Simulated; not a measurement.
## Two-dimensional Sc2F2N, first-principles data

Sc2F2N:
```xyz
5
Lattice="3.1704 0.0000 0.0000 -1.5852 2.7456 0.0000 0.0000 0.0000 36.0000" Properties=species:S:1:pos:R:3 pbc="T T F"
F      0.0000     1.8304    15.5995
Sc     1.5852     0.9152    16.7792
N      0.0000     0.0000    18.0000
Sc     0.0000     1.8304    19.2208
F      1.5852     0.9152    20.4005
```
Free-standing layer in the xy plane with vacuum along z and no interaction between images.

Method: DFT-r²SCAN+D4 with PAW potentials. Lattice and atoms are relaxed at this level; other levels are named.

Structure:

```yaml
In-plane lattice: a = 3.170 Å
distance_between_the_outermost_nuclei: 4.80 Å
```

Electronic structure:

```yaml
electronic_character: metallic
work_function: 3.52 eV
```

Charges:

```yaml
bader_charges: F -0.82, Sc +1.82, N -2.00 e
```

Space group P-3m1 (M2XT2 MXene (fcc sites)-type). The layer was typed in or built on a layer type; whether it exists free-standing was not checked. The cell was relaxed with r²SCAN+D4 under the symmetry of its start; whether a distortion lowers the energy is not shown. The workflow began spin-polarised and lost its moments.

Potentials: the later of the program's two PAW sets.
